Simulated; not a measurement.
Level of theory: DFT PBE, scalar-relativistic, plane waves, PAW. All cells share a 420 eV cutoff and Γ-centred k meshes spaced about 0.3 Å⁻¹ or finer (0.25 for metals, 2π included). Collinear spin in cells that started with moments and kept them past the coarse steps, no spin elsewhere.

Temperature and zero-point effects are left out. All come from trial cells, and lower structures may exist.

Question: Order these relaxed structures of MoIr₃ by energy, lowest first, with the energy over the lowest of them.
A.

```
CELL_PARAMETERS angstrom
-1.94746 1.94746 3.87943
1.94746 -1.94746 3.87943
1.94746 1.94746 -3.87943
ATOMIC_POSITIONS crystal
Mo 0.00000 0.00000 0.00000
Ir 0.50000 0.50000 0.00000
Ir 0.25000 0.75000 0.50000
Ir 0.75000 0.25000 0.50000
```

B.

```
CELL_PARAMETERS angstrom
3.88663 0.00000 0.00000
0.00000 3.88663 0.00000
0.00000 0.00000 3.88663
ATOMIC_POSITIONS crystal
Mo 0.50000 0.50000 0.50000
Ir 0.00000 0.50000 0.00000
Ir 0.00000 0.00000 0.50000
Ir 0.50000 0.00000 0.00000
```

C.

```
CELL_PARAMETERS angstrom
4.38612 0.00000 0.00000
0.00000 5.54352 0.00000
0.00000 0.00000 4.82987
ATOMIC_POSITIONS crystal
Mo 0.50000 0.50000 0.66737
Mo 0.00000 0.00000 0.33263
Ir 0.00000 0.75406 0.83048
Ir 0.50000 0.74594 0.16952
Ir 0.50000 0.25406 0.16952
Ir 0.00000 0.24594 0.83048
Ir 0.00000 0.50000 0.33435
Ir 0.50000 0.00000 0.66565
```

D.

```
CELL_PARAMETERS angstrom
5.53712 0.00000 0.00000
-2.76856 4.79529 0.00000
0.00000 0.00000 4.41245
ATOMIC_POSITIONS crystal
Mo 0.66667 0.33333 0.75000
Mo 0.33333 0.66667 0.25000
Ir 0.83368 0.66735 0.25000
Ir 0.16632 0.83368 0.75000
Ir 0.33265 0.16632 0.25000
Ir 0.66735 0.83368 0.75000
Ir 0.83368 0.16632 0.25000
Ir 0.16632 0.33265 0.75000
```

Answer: D (0 meV/atom), C (26 meV/atom), B (68 meV/atom), A (108 meV/atom). Forms: D Ni3Sn (D0_19) type, P6_3/mmc; C Mo and Ir ordered on hcp sites, Pmmn; B Cu3Au (L1_2) type, Pm-3m; A TiAl3 (D0_22) type, I4/mmm. Counting all near atoms (those within 1.25 times the shortest distance at each site): D has Mo 12, Ir 12; C has Mo 12, Ir 12; B has Mo 12, Ir 12; A has Mo 12, Ir 12.

Spin–orbit coupling, which can matter for Ir, is left out. With atoms moved at random, P6_3/mmc, Pmmn and Pm-3m came back. Without a clear test, and held by symmetry: I4/mmm. The P6_3/mmc cell has the structure into which a cell as deposited in COD relaxes. Some candidate types were left out of the draw beforehand, so a known form may be missing.

Time and hardware: 9 of the runs behind this (PBE cell relaxation; inputs of 4 to 8 atoms) took 8.2 s to 1.8 min of wall time each (median 44 s), on one thread of Intel Xeon Platinum 8488C (Sapphire Rapids). Launch command: `dft run input.yaml --threads 1 --pin off --max-ram 2560MiB --backend cpu --events-out ev --progress --plain --runs-dir out`. The hosts were shared, so the times are rough. The program was a development build.
